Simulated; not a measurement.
**Two inputs for CdSe with a Cd vacancy**

Cell: a supercell of CdSe (wurtzite type, P6_3mc) built from an entry of the Crystallography Open Database (COD) (the entry's cell lengths or inner coordinates differ somewhat from later room-temperature determinations), with all atoms left at the host's positions.

```yaml
crystal:
  lattice:
    - [8.60000, 0.00000, 0.00000]
    - [-4.30000, 7.44782, 0.00000]
    - [0.00000, 0.00000, 14.04000]
  atoms:
    - { symbol: Cd, position: [0.16667, 0.33333, 0.50000] }
    - { symbol: Cd, position: [0.16667, 0.83333, 0.00000] }
    - { symbol: Cd, position: [0.16667, 0.83333, 0.50000] }
    - { symbol: Cd, position: [0.66667, 0.33333, 0.00000] }
    - { symbol: Cd, position: [0.66667, 0.33333, 0.50000] }
    - { symbol: Cd, position: [0.66667, 0.83333, 0.00000] }
    - { symbol: Cd, position: [0.66667, 0.83333, 0.50000] }
    - { symbol: Cd, position: [0.33333, 0.16667, 0.25000] }
    - { symbol: Cd, position: [0.33333, 0.16667, 0.75000] }
    - { symbol: Cd, position: [0.33333, 0.66667, 0.25000] }
    - { symbol: Cd, position: [0.33333, 0.66667, 0.75000] }
    - { symbol: Cd, position: [0.83333, 0.16667, 0.25000] }
    - { symbol: Cd, position: [0.83333, 0.16667, 0.75000] }
    - { symbol: Cd, position: [0.83333, 0.66667, 0.25000] }
    - { symbol: Cd, position: [0.83333, 0.66667, 0.75000] }
    - { symbol: Se, position: [0.16667, 0.33333, 0.19250] }
    - { symbol: Se, position: [0.16667, 0.33333, 0.69250] }
    - { symbol: Se, position: [0.16667, 0.83333, 0.19250] }
    - { symbol: Se, position: [0.16667, 0.83333, 0.69250] }
    - { symbol: Se, position: [0.66667, 0.33333, 0.19250] }
    - { symbol: Se, position: [0.66667, 0.33333, 0.69250] }
    - { symbol: Se, position: [0.66667, 0.83333, 0.19250] }
    - { symbol: Se, position: [0.66667, 0.83333, 0.69250] }
    - { symbol: Se, position: [0.33333, 0.16667, 0.44250] }
    - { symbol: Se, position: [0.33333, 0.16667, 0.94250] }
    - { symbol: Se, position: [0.33333, 0.66667, 0.44250] }
    - { symbol: Se, position: [0.33333, 0.66667, 0.94250] }
    - { symbol: Se, position: [0.83333, 0.16667, 0.44250] }
    - { symbol: Se, position: [0.83333, 0.16667, 0.94250] }
    - { symbol: Se, position: [0.83333, 0.66667, 0.44250] }
    - { symbol: Se, position: [0.83333, 0.66667, 0.94250] }
```

Sites (sets of like atoms) are named by element and the number of their first atom in this list.

Reference run. Method: Kohn–Sham DFT, PBE, plane waves and PAW, scalar-relativistic, collinear spin, 420 eV cutoff, Γ-centred 3×3×2 k-points, Fermi–Dirac smearing 0.01 eV, cell charge -1. Start moments as typed (μB): 0 0 0 0 0 0 0 0 0 0 0 0 0 0 0 0.5 0 0 0 0 0 0 0 0 0.5 0 0.5 0 0.5 0 0 by atom.

Q: The input is changed as follows: `kpoints.mp_grid.grid`: [3, 3, 2] → [1, 1, 1]; `scf.eigensolver.kind`: not typed → davidson. What happens to V_zz (10²¹ V/m²) and η?

A: 

| site | atom | V_zz reference | η reference | V_zz changed | η changed |
| --- | --- | --- | --- | --- | --- |
| Cd1 | 1 | 2.51 | 0.00 | 5.60 | 0.00 |
| Cd8 | 8 | 4.25 | 0.74 | 7.15 | 0.48 |
| Cd9 | 9 | 1.03 | 0.48 | 4.31 | 0.05 |
| Cd15 | 15 | 2.49 | 0.00 | 5.74 | 0.00 |
| Se16 | 16 | -18.58 | 0.00 | -0.75 | 0.00 |
| Se17 | 17 | -2.50 | 0.00 | 8.78 | 0.00 |
| Se18 | 18 | 2.16 | 0.91 | 9.63 | 0.24 |
| Se19 | 19 | -2.27 | 0.03 | 9.31 | 0.07 |
| Se24 | 24 | -3.72 | 0.19 | 8.89 | 0.05 |
| Se25 | 25 | -6.17 | 0.28 | 7.62 | 0.46 |
| Se30 | 30 | -2.30 | 0.00 | 9.13 | 0.00 |
| Se31 | 31 | -0.60 | 0.00 | 9.94 | 0.00 |

The largest change of V_zz along a kept axis is on Se16, from -18.58 to -0.75. In per cent, |V_zz| changes by +68 to +130 on Cd, -96 on Se (all sites that start above 2, bar those whose gradient vanishes or changes sign or whose main axis turns by over 40°). Where |V_zz| stays above 0.1 and the axes keep their order, η moves most on Cd9, from 0.48 to 0.05. V_zz changes sign on Se24 (axis turned by 10°), Se17 (same axis), Se30 (same axis), Se19 (axis turned by 19°), Se31 (same axis). On Se25, Se18 the largest principal value lies along another axis in the second run, so the two V_zz can't be compared directly. The table leaves out 3 of the 15 sites, with |V_zz| up to 6.50; their tensors move by 3.04 at most along any direction. The statements above cover all sites. The absolute magnetisation of the cell goes from 0.9 to 1.1 μB. SCF iterations: 19 and 15. New warnings: stability check not made. In the changed run the k-mesh is coarser than the standard one, so its values aren't converged ones.

On the reference run: The defect repeats with the cell of 31 atoms, so it feels its images: sites between two images don't show the values beside a lone defect, and zeros or small values of η there can come from the images' arrangement. Cd and Se carry a gradient in the pure host already, so the values there aren't the defect's effect alone. A uniform background compensates the cell's charge. The defect cell has no gap above 0.1 eV on its mesh, so the values can hang on the smearing and the k-mesh. Without spin–orbit coupling (the program notes it for Cd) the gradients can shift by some per cent, and by up to a factor of two, as the program warns. The neighbours have not yet relaxed around the defect (largest force 0.69 eV/Å), so a real crystal will differ.

Timing: of two timed runs behind this (inputs of 31 atoms), the shorter took 46 s of wall time and the longer 5.8 min, on 4 threads of Arm Neoverse V1. Launch command: `dft run input.yaml --threads 4 --pin off --max-ram 10240MiB --backend cpu --events-out ev --progress --plain --runs-dir out`. The machines were shared, so the times are rough. The program was a development build.
